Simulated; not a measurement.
**Data sheet: YCo3B2 (DFT)**

YCo3B2 in space group P6/mmm (No. 191; Co on 3g, Y on 1a, B on 2c), a = 5.013 Å, b = 5.013 Å, c = 3.000 Å, α = 90.00°, β = 90.00°, γ = 120.00°.

Space group P6/mmm (No. 191); conventional cell a = b = 5.0134 Å, c = 3.0002 Å, α = β = 90.00°, γ = 120.00°.

Method: PBE (plane waves, PAW). The cell and atoms are relaxed at this level. Other levels are named where they apply.

**Cell and energy**

- Volume per atom = 10.88 Å³
- Density = 7.31 g/cm³
- Formation energy from the elements (no fitted shifts) = -0.49 eV/atom

**Electronic structure**

- Electronic character = metallic (no gap)
- Density of states at the Fermi level = 0.54 states/eV per atom (mean over ±0.08 eV)

**Magnetism**

- Magnetic order: non-magnetic (starting moments vanished)

**Mechanics**

Bulk modulus (Birch–Murnaghan fit): 207 GPa
Pressure derivative B′: 4.2

The workflow started from an entry of the Crystallography Open Database (COD). Its standing as an ambient phase is unchecked. The cell was relaxed with PBE under the symmetry of its start; whether a distortion lowers the energy is not shown. The workflow began spin-polarised and lost its moments. The references are the lowest solids computed at this level, not always the standard phases. Spin–orbit coupling is left out wherever it is not named.

Potentials: the later of the program's two PAW sets.
